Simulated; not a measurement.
## SiRu2: balancing the decomposition

Theory: DFT PBE, scalar-relativistic, plane waves, PAW. Settings: cutoff 420 eV, Γ-centred meshes spaced at most about 0.3 Å⁻¹, and about 0.25 Å⁻¹ or finer for metals (2π included), Gaussian smearing. No spin polarisation.

Energies over the elements count from the elements' standard structures at the same level, with no fitted energy shifts.

All energies are static (0 K, no zero-point motion).

A trial structure of SiRu2 (reached from: random cell; relaxed: space group P-6m2 (No. 187), a = 2.829 Å, c = 6.107 Å) has a formation energy of -0.020 eV/atom. At its composition the lowest mixture among the elements and 5 reference phases computed alike (others may be missing) consists of these:

```
       phase             source  ΔE_f (eV/atom)
  Ru (solid)            element           0.000
SiRu (P2_13)  Materials Project          -0.633
```

Question: Write the balanced decomposition and find its energy per atom, per formula unit and per mole of formula units.

Answer: Balancing Si and Ru gives SiRu2 → Ru + SiRu. The left side holds 3 atoms, and the products take 1/3 (Ru) and 2/3 (SiRu) of them. The mixture therefore lies at 1/3 × (0.000) + 2/3 × (-0.633) = -0.422 eV/atom. The reaction energy is -0.422 − (-0.020) = -0.402 eV/atom. Times 3 atoms that is -1.206 eV per SiRu2, and times 96.485 it is -116 kJ per mole of SiRu2. Decomposition is downhill, so the trial structure is unstable against this mixture.
